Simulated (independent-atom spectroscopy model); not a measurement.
## X-ray reflectivity of TiSi₂ / Si

Calculated: specular X-ray reflectivity by Parratt recursion with Névot-Croce roughness and Henke factors; no beam divergence or background; θ is the grazing angle of incidence, not 2θ. Photon energy 8047.8 eV; layers from the top.

```
layer  density (g/cm³)  thickness (nm)  roughness of its top (nm)
TiSi₂                4            5.58                       0.97
   Si             2.33       substrate                       0.81
```

(θ (°), log₁₀ R): (0.100, -0.02), (0.150, -0.03), (0.200, -0.05), (0.250, -0.49), (0.300, -0.83), (0.350, -1.10), (0.400, -1.35), (0.450, -1.59), (0.500, -1.85), (0.550, -2.12), (0.600, -2.41), (0.650, -2.73), (0.700, -3.08), (0.750, -3.48), (0.800, -3.89), (0.850, -4.20), (0.900, -4.24), (0.950, -4.18), (1.000, -4.14), (1.050, -4.15), (1.100, -4.20), (1.150, -4.29), (1.200, -4.42), (1.250, -4.58), (1.300, -4.78), (1.350, -5.02), (1.400, -5.30), (1.450, -5.64), (1.500, -6.08), (1.550, -6.69), (1.600, -7.68), (1.650, -7.48), (1.700, -7.00), (1.750, -6.81), (1.800, -6.76), (1.850, -6.78), (1.900, -6.86), (1.950, -6.98), (2.000, -7.14), (2.050, -7.34), (2.100, -7.57), (2.150, -7.84), (2.200, -8.16), (2.250, -8.52), (2.300, -8.93)

The reflectivity stays below one half from 0.25° on. Away from its ends the grid shows 2 minima deeper than 0.02 in log₁₀ R, and log₁₀ R is -8.9 at 2.3°.
